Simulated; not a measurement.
Ba (nearly bcc (W type), Fmmm) at seven volumes, the unnamed program at the PBE level (PAW), shape and atoms relaxed at each. One row is withheld.

| V (Å³/atom) | P (GPa) |
|---|---|
| 57.588 | ? |
| 59.487 | 0.57 |
| 61.385 | 0.27 |
| 63.284 | 0.00 |
| 65.182 | -0.24 |
| 67.081 | -0.46 |
| 68.979 | -0.66 |

Question: Fit the shown pressures and predict the withheld one.

Answer: P = (3/2)B₀(x^(7/2) − x^(5/2))[1 + (3/4)(B′ − 4)(x − 1)] with x = (V₀/V)^(2/3). Least squares on the six rows gives V₀ = 63.295 Å³/atom, B₀ = 8.5 GPa, B′ = 2.41. At V = 57.588, x = 1.0650 and P = 0.90 GPa. The run itself gave 0.91 GPa.

The cell lies within 0.08 Å of space group Im-3m (bcc (W type)), so the lower symmetry may be a remainder of the relaxation. Symmetry was held in the PBE relaxation. Scalar-relativistic: spin–orbit coupling is off unless named, which matters more the heavier the elements.

Potentials: the earlier of the program's two PAW sets.
